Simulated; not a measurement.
SnPbSe2:
```xyz
4
Lattice="2.1293 1.2293 6.9620 -2.1293 1.2293 6.9620 0.0000 -2.4587 6.9620" Properties=species:S:1:pos:R:3 pbc="T T T"
Sn     0.0000     0.0000    10.4429
Pb     0.0000     0.0000     0.0000
Se     0.0000     0.0000    15.7225
Se     0.0000     0.0000     5.1634
```

The unnamed program at the PBEsol level (PAW) gives no gap without spin–orbit coupling.

What happens when spin–orbit coupling is switched on?

A gap of about 0.33 eV opens (the smaller of those on the k-mesh and on the standard path; no search for the edges was made).

Space group R-3m. The workflow started from a Materials Project entry (that database holds measured and hypothetical structures alike); the Crystallography Open Database copy checked does not list it. With Sn and Pb taken as one species the cell has the higher symmetry Fm-3m, so it may be an ordered model of a mixed-site phase. Its standing as an ambient phase is unchecked. Symmetry was held in the PBEsol relaxation; of distortions, only those at the zone centre were tested.

Potentials: the later of the program's two PAW sets.
